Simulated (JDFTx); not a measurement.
An input for JDFTx (a modified build) (HfSi(001), CANDLE, water, 1 M NaCl; bohr, hartree) and the course of its log:

```
lattice \
  7.1209226746 0.0000000000 0.0000000000 \
  0.0000000000 9.8708899257 0.0000000000 \
  0.0000000000 0.0000000000 51.5895232023
coords-type Lattice
ion Hf 0.7500000000 0.8721986467 -0.2038451845 0
ion Hf 0.2500000000 0.3743900000 -0.1697099170 0
ion Hf 0.7500000000 0.6256100000 -0.0816600460 0
ion Hf 0.2500000000 0.1256100000 -0.0440249350 0
ion Hf 0.7500000000 0.8743900000 0.0440249350 0
ion Hf 0.2500000000 0.3743900000 0.0816600460 0
ion Hf 0.7500000000 0.6256100000 0.1697099170 0
ion Hf 0.2500000000 0.1278013533 0.2038451845 0
ion Si 0.2500000000 0.8608700000 -0.1365240550 0
ion Si 0.7500000000 0.1391300000 -0.1148459090 0
ion Si 0.2500000000 0.6391300000 -0.0108390730 0
ion Si 0.7500000000 0.3608700000 0.0108390730 0
ion Si 0.2500000000 0.8608700000 0.1148459090 0
ion Si 0.7500000000 0.1391300000 0.1365240550 0
ion-species pseudo/hf_pbe_v1.upf
ion-species pseudo/si_pbe_v1.upf
elec-cutoff 20 100
elec-ex-corr gga-PBE
coulomb-interaction Slab 001
coulomb-truncation-embed 0 0 0
kpoint-folding 6 4 1
elec-smearing Fermi 0.01
elec-n-bands 80
target-mu -0.093343
electronic-scf nIterations 100 energyDiffThreshold 1e-07
fluid LinearPCM
pcm-variant CANDLE
fluid-solvent H2O
fluid-cation Na+ 1
fluid-anion Cl- 1
fluid-minimize nIterations 400 knormThreshold 1e-12
wavefunction read f0.wfns
elec-initial-eigenvals f0.eigenvals
elec-initial-fillings read f0.fillings
fluid-initial-state f0.fluidState
dump-name f0_u0.$VAR
dump End State Ecomponents EigStats BandEigs Forces ElecDensity IonicPositions Fillings Kpoints Dtot FluidDebug BoundCharge FluidDensity
```

```
[one cycle in 5 is shown, and the last three; fluid-solver lines are left out]
	FillingsUpdate:  mu: -0.093343000  nElectrons: 124.272849
SCF: Cycle:  0   G: -409.344740093978999   dG: +1.810e+00   |Residual|: 1.165e-01   |deigs|: 6.947e-06
	FillingsUpdate:  mu: -0.093343000  nElectrons: 124.292283
SCF: Cycle:  5   G: -409.180322471081467   dG: -2.896e+00   |Residual|: 1.119e-01   |deigs|: 1.003e-02
	FillingsUpdate:  mu: -0.093343000  nElectrons: 126.774592
SCF: Cycle: 10   G: -405.565313520673044   dG: +2.542e-01   |Residual|: 1.854e-01   |deigs|: 6.591e-04
	FillingsUpdate:  mu: -0.093343000  nElectrons: 127.985412
SCF: Cycle: 15   G: -403.098714699319885   dG: +6.535e-02   |Residual|: 2.203e-01   |deigs|: 1.908e-04
	FillingsUpdate:  mu: -0.093343000  nElectrons: 120.207604
SCF: Cycle: 20   G: -411.099083973862548   dG: -9.147e-02   |Residual|: 3.050e-02   |deigs|: 2.563e-03
	FillingsUpdate:  mu: -0.093343000  nElectrons: 122.472275
SCF: Cycle: 25   G: -410.522886391097131   dG: +4.797e-01   |Residual|: 7.294e-02   |deigs|: 5.626e-03
	FillingsUpdate:  mu: -0.093343000  nElectrons: 125.996269
SCF: Cycle: 30   G: -407.382137683412736   dG: +3.752e+00   |Residual|: 1.547e-01   |deigs|: 2.384e-02
	FillingsUpdate:  mu: -0.093343000  nElectrons: 123.646006
SCF: Cycle: 35   G: -409.646250741547021   dG: -4.603e-01   |Residual|: 9.939e-02   |deigs|: 2.286e-03
	FillingsUpdate:  mu: -0.093343000  nElectrons: 125.033294
SCF: Cycle: 40   G: -408.041057843894464   dG: +1.170e-01   |Residual|: 1.417e-01   |deigs|: 4.224e-04
	FillingsUpdate:  mu: -0.093343000  nElectrons: 121.652807
SCF: Cycle: 45   G: -410.948707852949894   dG: -1.623e-01   |Residual|: 4.165e-02   |deigs|: 2.232e-03
	FillingsUpdate:  mu: -0.093343000  nElectrons: 124.090864
SCF: Cycle: 50   G: -409.246063670931449   dG: +1.268e+00   |Residual|: 1.143e-01   |deigs|: 7.844e-03
	FillingsUpdate:  mu: -0.093343000  nElectrons: 123.350198
SCF: Cycle: 55   G: -409.828421364370001   dG: -4.101e-01   |Residual|: 9.429e-02   |deigs|: 2.269e-03
	FillingsUpdate:  mu: -0.093343000  nElectrons: 123.706400
SCF: Cycle: 60   G: -409.400761030046795   dG: -2.087e-01   |Residual|: 1.064e-01   |deigs|: 1.102e-03
	FillingsUpdate:  mu: -0.093343000  nElectrons: 124.539483
SCF: Cycle: 65   G: -408.605718150963753   dG: +8.786e-02   |Residual|: 1.287e-01   |deigs|: 5.342e-04
	FillingsUpdate:  mu: -0.093343000  nElectrons: 122.926030
SCF: Cycle: 70   G: -409.840805987130466   dG: +3.789e-02   |Residual|: 8.776e-02   |deigs|: 1.779e-03
	FillingsUpdate:  mu: -0.093343000  nElectrons: 121.685428
SCF: Cycle: 75   G: -410.539090483055475   dG: -1.453e-01   |Residual|: 6.252e-02   |deigs|: 1.171e-03
	FillingsUpdate:  mu: -0.093343000  nElectrons: 119.130891
SCF: Cycle: 80   G: -411.005707141679238   dG: -8.687e-01   |Residual|: 2.740e-02   |deigs|: 1.733e-02
	FillingsUpdate:  mu: -0.093343000  nElectrons: 123.269023
SCF: Cycle: 85   G: -409.932456815537307   dG: -1.885e+00   |Residual|: 9.565e-02   |deigs|: 8.796e-03
	FillingsUpdate:  mu: -0.093343000  nElectrons: 120.080830
SCF: Cycle: 90   G: -411.148004957555088   dG: -2.585e+00   |Residual|: 1.041e-02   |deigs|: 2.122e-02
	FillingsUpdate:  mu: -0.093343000  nElectrons: 121.327082
SCF: Cycle: 95   G: -411.017622152658987   dG: +5.697e-02   |Residual|: 3.687e-02   |deigs|: 1.236e-03
	FillingsUpdate:  mu: -0.093343000  nElectrons: 121.688827
SCF: Cycle: 97   G: -410.864575357705917   dG: -4.044e-01   |Residual|: 4.924e-02   |deigs|: 4.096e-03
	FillingsUpdate:  mu: -0.093343000  nElectrons: 121.427203
SCF: Cycle: 98   G: -410.965719499628733   dG: -1.011e-01   |Residual|: 3.928e-02   |deigs|: 1.588e-03
	FillingsUpdate:  mu: -0.093343000  nElectrons: 126.196414
SCF: Cycle: 99   G: -407.010901338074575   dG: +3.955e+00   |Residual|: 1.592e-01   |deigs|: 2.073e-02
SCF: None of the convergence criteria satisfied after 100 iterations.
IonicMinimize: Iter:   0  G: -407.010901338074575  |grad|_K:  0.000e+00
IonicMinimize: Converged (|grad|_K<1.000000e-04).
```

This run gave no converged result. The electronic loop ended without meeting its threshold, so the last energy, electron count and forces aren't results.
